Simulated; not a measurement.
### Question
LaSi2Ni2 in space group I4/mmm (No. 139; Ni on 4d, La on 2a, Si on 4e) is relaxed with PBE in a plane-wave PAW code. What lattice parameters of the conventional cell result?

### Answer
a = 4.120 Å, c = 9.690 Å.

### Question
Give the free coordinates with the occupied sites.

### Answer
In one choice of origin and axes:

```tsv
atom	site	symmetry	x	y	z
Ni	4d	-4m2	0.0000	0.5000	0.2500
La	2a	4/mmm	0.0000	0.0000	0.0000
Si	4e	4mm	0.0000	0.0000	0.3670
```

### Question
Is it a metal or does it have a gap at this level?

### Answer
No gap at this level.

The workflow started from an entry of the Crystallography Open Database (COD). Whether it is the stable phase at ambient conditions was not checked. The PBE relaxation kept the symmetry of its start; whether a distortion lowers the energy is not shown. The workflow began spin-polarised and lost its moments. Spin–orbit coupling is left out wherever it is not named.

Potentials: the later of the program's two PAW sets.
